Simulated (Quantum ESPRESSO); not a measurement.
**LiTaF6 (changed cell): field gradients at the nuclei**

```xyz
8
Lattice="0.0000 3.9319 3.8151 3.9319 0.0000 3.8151 3.9319 3.9319 0.0000" Properties=species:S:1:pos:R:3 pbc="T T T"
Li     3.9319     3.9319     3.8151
Ta     0.0000     0.0000     0.0000
F      1.9131     3.9319     3.8151
F      5.9506     3.9319     3.8151
F      3.9319     1.9131     3.8151
F      3.9319     5.9506     3.8151
F      3.9319     3.9319     1.9077
F      3.9319     3.9319     5.7225
```
The cell was made here from a computed Materials Project entry: strained by -2 % along the cube axis and by +1 % across it, atoms relaxed (PBE without dispersion, pw.x of a modified build of Quantum ESPRESSO, symmetry kept). The parent is LiTaF6 in Fm-3m; whether this form has been observed was not checked. Stability against distortions was not tested. The run has no spin polarisation.

Convention: |Vzz| is the largest principal value, η_Q = (Vxx − Vyy)/Vzz, |C_Q| = |eQVzz/h|. Cores are frozen. Against all-electron runs on small test molecules, this scheme's |Vzz| missed by −6 to +4 % (−29 % in KF) on F. Ta had no test against all-electron runs. Spin–orbit coupling is left out, a limit on Ta. Static lattice: thermal averaging is not included.

Quadrupole moments taken as inputs (sizes, barn, from the tables of PySCF and pymatgen): ⁷Li 0.0401, ¹⁸¹Ta 3.17.

Question: What do the calculations give at each independent site (field gradients by PBE PAW (JTH datasets; density from pw.x of Quantum ESPRESSO, gradients reconstructed from it by a script), 22.5 Ha, k-mesh 5×5×5 through Γ)?

Answer: 
```
site                   site symmetry  Vzz (a.u.)   η_Q       ∣C_Q∣ (MHz)
---------------------  -------------  ----------  ----  ----------------
Li (atom 1)                    4/mmm  under 0.02     –  under 0.19 (⁷Li)
Ta (atom 2)                    4/mmm      -0.091  0.00      67.9 (¹⁸¹Ta)
F1 (atoms 3, 4, 5, 6)            m2m       0.539  0.00                 –
F2 (atoms 7, 8)                  4mm       0.539  0.00                 –
```
